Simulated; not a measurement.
### Question
Each is relaxed and computed with PBEsol (plane waves, PAW). Which is the only metal?
(A) SiGeC2, P-4m2 (Si on 1a, C on 2g, Ge on 1c)
(B) SiBCN, P3m1 (B on 1b, Si on 1c, C on 1b, N on 1c)
(C) SiC2, P4_2/mmc (Si on 2e, C on 4i)
(D) SiCO4, I-4 (Si on 2a, C on 2c, O on 8g)

### Answer
C, SiC2, P4_2/mmc (Si on 2e, C on 4i). SiC2: metal; SiBCN: gap 2.40 eV (indirect); SiCO4: gap 6.96 eV (indirect); SiGeC2: gap 1.38 eV (indirect). Typed or built starts, not in the databases checked: SiC2, P4_2/mmc (Si on 2e, C on 4i); SiBCN, P3m1 (B on 1b, Si on 1c, C on 1b, N on 1c); SiCO4, I-4 (Si on 2a, C on 2c, O on 8g); SiGeC2, P-4m2 (Si on 1a, C on 2g, Ge on 1c). All cells were relaxed under the symmetry of their starts (and spin orders); stability against distortions was not tested throughout. Scalar-relativistic: spin–orbit coupling is off unless named, which matters more the heavier the elements.

Potentials: the earlier of the program's two PAW sets. The files were generated under PBE; for other functionals the program regenerates the frozen cores, and for LDA and PBEsol the local potential too.
